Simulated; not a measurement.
GeO$_{2}$:
Space group P3₁21 (No. 152); a = 4.9897 Å, b = 4.9897 Å, c = 5.6916 Å, α = 90.00°, β = 90.00°, γ = 120.00°

```csv
atom,site,symmetry,x,y,z
Ge,3a,.2.,0.5489,0.5489,0.0000
O,6c,1,0.3942,0.3048,0.2457
```

Relaxed at zero pressure with PBEsol in a plane-wave PAW code.

### Question
The volume is lowered by 6 % and shape and atoms relax at that volume. What pressure results, and how do the axes share the change?

### Answer
2.5 GPa; a -2.6 %, b -2.6 %, c -1.0 %; the energy rises by 6 meV/atom.

### Question
The gap sampled on the k-mesh is 3.36 eV before. And after?

### Answer
3.40 eV.

### Question
Give the new structure.

### Answer

Space group P3₁21 (No. 152); a = 4.8610 Å, b = 4.8610 Å, c = 5.6372 Å, α = 90.00°, β = 90.00°, γ = 120.00°

| atom | site | symmetry | x | y | z |
|---|---|---|---|---|---|
| Ge | 3a | .2. | 0.5566 | 0.5566 | 0.0000 |
| O | 6c | 1 | 0.3859 | 0.3146 | 0.2505 |

The phase is kept; no other phase was compared at this pressure.

Space group P3_121. Symmetry was held in the PBEsol relaxation; of distortions, only those at the zone centre were tested. Spin–orbit coupling is left out wherever it is not named.

Potentials: the later of the program's two PAW sets.
